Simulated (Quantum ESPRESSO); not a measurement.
Field gradients of TiO₂ from PBE PAW (JTH datasets; density from pw.x of a modified build of Quantum ESPRESSO, gradients reconstructed from it by a script), 22.5 Ha, k-mesh 5×5×5 through Γ:

```xyz
12
Lattice="4.8127 0.0000 0.0000 0.0000 4.8719 0.0000 -0.8629 0.0000 4.9666" Properties=species:S:1:pos:R:3 pbc="T T T"
Ti     0.7199     2.1787     3.5419
Ti     3.2299     2.6932     1.4247
Ti     2.7985     4.6146     3.9080
Ti     1.1513     0.2573     1.0586
O      1.3092     3.6167     4.8015
O      2.6406     1.2551     0.1650
O      2.2092     1.1808     2.6483
O      1.7406     3.6911     2.3183
O      0.0039     1.5738     1.7461
O      3.9459     3.2981     3.2205
O      4.3774     4.0097     0.7372
O     -0.4276     0.8622     4.2293
```
The geometry is a computed Materials Project entry, not a measured one. It is TiO2 in P2₁/c; whether this form has been observed was not checked. Stability against distortions was not tested. The run has no spin polarisation.

Vzz is the sum of three terms, each taken along its main axis: the smooth valence density, the ions (nucleus and frozen core) with the augmentation charges of all other spheres, and the all-electron minus smooth density in the atom's own sphere. The split hangs on the datasets.  Cores are frozen. Against all-electron runs on small test molecules, this scheme's |Vzz| missed by −2 to +6 % on O. Ti had no test against all-electron runs. Where η passes 0.9 the sign of Vzz means little.

| site | smooth valence density | ions and other spheres | own sphere | Vzz (a.u.) |
|---|---|---|---|---|
| Ti (atoms 1, 2, 3, 4) | 0.025 | -0.018 | [?] | [?] |
| O1 (atoms 5, 6, 7, 8) | 0.018 | -0.052 | [?] | [?] |

Task: Fill in the missing entries.

Result: 
- Ti (atoms 1, 2, 3, 4), own sphere: 0.255
- Ti (atoms 1, 2, 3, 4), Vzz (a.u.): 0.262
- O1 (atoms 5, 6, 7, 8), own sphere: -0.103
- O1 (atoms 5, 6, 7, 8), Vzz (a.u.): -0.137
